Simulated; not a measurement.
How far is this MgCd₂Se₃ from the hull?

The calculation used DFT PBE, scalar-relativistic, plane waves, PAW. All cells share a 420 eV cutoff and Γ-centred k meshes spaced at most about 0.3 Å⁻¹ (2π included). No spin polarisation.

Energies over the elements count from the elements' standard structures at the same level, with no fitted energy shifts.

Temperature and zero-point effects are left out. The reference form of Se is held partly by dispersion forces, which this level lacks.

The competitors are the elements and 15 reference phases of this chemical system (from databases or known types, among them CdSe, CdSe2, Mg15Cd, Mg2Cd, Mg3Cd, Mg5Cd, Mg5Se, Mg7Cd), relaxed at the same level; other known phases may be missing.

The candidate was reached from: Mg and Cd ordered on zinc blende sites.

```cif
data_structure
_symmetry_space_group_name_H-M 'P3m1'
_symmetry_Int_Tables_number 156
_cell_length_a 4.3384
_cell_length_b 4.3384
_cell_length_c 10.5960
_cell_angle_alpha 90.000
_cell_angle_beta 90.000
_cell_angle_gamma 120.000
_cell_volume 172.71
loop_
_atom_site_label
_atom_site_type_symbol
_atom_site_symmetry_multiplicity
_atom_site_Wyckoff_symbol
_atom_site_fract_x
_atom_site_fract_y
_atom_site_fract_z
_atom_site_occupancy
Mg1 Mg 1 a 0.00000 0.00000 0.33101 1
Cd1 Cd 1 b 0.33333 0.66667 0.00448 1
Cd2 Cd 1 c 0.66667 0.33333 0.66394 1
Se1 Se 1 c 0.66667 0.33333 0.91662 1
Se2 Se 1 a 0.00000 0.00000 0.57620 1
Se3 Se 1 b 0.33333 0.66667 0.25776 1
```

The lowest competing mixture at this composition:

```
phase       space group             source  share of atoms  ΔE_f (eV/atom)
 CdSe   F-43m (No. 216)  Materials Project          0.6667          -0.633
 MgSe  P6_3mc (No. 186)  Materials Project          0.3333          -1.261
```

**Question.** What are the hull's energy here, the candidate's formation energy and its margin?

**Answer.** The hull lies at -0.842 eV/atom, the weighted sum of the last column. The candidate has -0.836 eV/atom, which is 6 meV/atom above it. The candidate matches no cell in the subsets of the Crystallography Open Database and the Materials Project at hand. Such a margin is small enough for a metastable phase. Checks: no imaginary mode on a 2×2×1 q mesh.
